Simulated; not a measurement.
# Calculated quadrupolar parameters for SiMo3 under strain

The cell is an entry of the Crystallography Open Database (COD), relaxed with PBE at fixed cell and then changed (z stretched by 2 %, ions relaxed).

```yaml
crystal:
  lattice:
    - [4.89300, 0.00000, 0.00000]
    - [0.00000, 4.89300, 0.00000]
    - [0.00000, 0.00000, 4.99086]
  atoms:
    - { symbol: Si, position: [0.00000, 0.00000, 0.00000] }
    - { symbol: Si, position: [0.50000, 0.50000, 0.50000] }
    - { symbol: Mo, position: [0.25018, 0.00000, 0.50000] }
    - { symbol: Mo, position: [0.50000, 0.75018, 0.00000] }
    - { symbol: Mo, position: [0.74982, 0.00000, 0.50000] }
    - { symbol: Mo, position: [0.50000, 0.24982, 0.00000] }
    - { symbol: Mo, position: [0.00000, 0.50000, 0.75000] }
    - { symbol: Mo, position: [0.00000, 0.50000, 0.25000] }
```

Sites (sets of like atoms) are named by element and the number of their first atom in this list.

All values are calculated (DFT, PBE, plane waves and PAW, scalar-relativistic, 420 eV cutoff, Γ-centred 10×10×10 k-points, Fermi–Dirac smearing 0.05 eV), not measured.

V_zz is the principal component of the electric field gradient with the largest magnitude, η = (V_xx − V_yy)/V_zz and C_Q = eQV_zz/h.

⁹⁷Mo: I = 5/2, Q = 255.0 mb. Quadrupole moments are those of Pyykkö's year-2017 table.

```tsv
site	atoms (order as listed)	first shell	V_zz (10²¹ V/m²)	η	C_Q (MHz)
Si	1, 2	12 Mo at 2.73–2.78 Å	0.57	0.00	–
Mo3	3, 4, 5, 6	10 Mo at 2.44–3.04 Å, 4 Si at 2.73–2.78 Å	3.47	0.49	21.4
Mo7	7, 8	10 Mo at 2.50–3.01 Å, 4 Si at 2.75 Å	2.61	0.00	16.1
```

An axis of threefold or higher order runs through Mo7, so V_zz lies along it and η is zero.

Si has no stable isotope with a ground-state quadrupole moment in the table, so no C_Q is given.

The run finds no gap above 0.1 eV (a metal, or nearly one), so the gradients can move by 10 % or more with the k-mesh. Without spin–orbit coupling (the program notes it for Mo) the gradients can shift by some per cent, and by up to a factor of two, as the program warns.

Run time: the run behind this (8 atoms in its input) took 49 s of wall time on one thread of Intel Xeon 6975P-C (Granite Rapids), with a peak memory of 0.97 GiB. The command was `dft run input.yaml --threads 1 --pin off --max-ram 3072MiB --backend cpu --events-out ev --progress --plain --runs-dir out`. The host was shared, so the time is rough. The program was a development build.
